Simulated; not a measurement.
SnTe:
```cif
data_Sn4Te4
_chemical_formula_sum 'Sn4 Te4'
_space_group_name_H-M_alt 'Fm-3m'
_space_group_IT_number 225
_space_group_name_Hall '-F 4 2 3'
_cell_length_a 6.40953
_cell_length_b 6.40953
_cell_length_c 6.40953
_cell_angle_alpha 90.000
_cell_angle_beta 90.000
_cell_angle_gamma 90.000
loop_
_atom_site_label
_atom_site_type_symbol
_atom_site_symmetry_multiplicity
_atom_site_Wyckoff_symbol
_atom_site_fract_x
_atom_site_fract_y
_atom_site_fract_z
_atom_site_occupancy
Sn1 Sn 4 a 0.00000 0.00000 0.00000 1
Te1 Te 4 b 0.50000 0.50000 0.50000 1
```
(The calculation used a cell of 2 atoms; values per cell refer to that cell.)

This is the PBE-relaxed structure.

Question: All from DFT-PBE with PAW potentials, unless another level is named. Estimate the gap with spin–orbit coupling.

Answer: 0.11 eV (the band order may be inverted).

Question: And the formation energy from the elements (no fitted shifts)?

Answer: -0.29 eV/atom.

Question: And the band gap?

Answer: 0.05 eV (direct).

Question: Next, the valence-band maximum?

Answer: at L.

Symmetry was held in the PBE relaxation. The references are the lowest solids computed at this level, not always the standard phases. Spin–orbit coupling is left out wherever it is not named.

Potentials: the earlier of the program's two PAW sets.
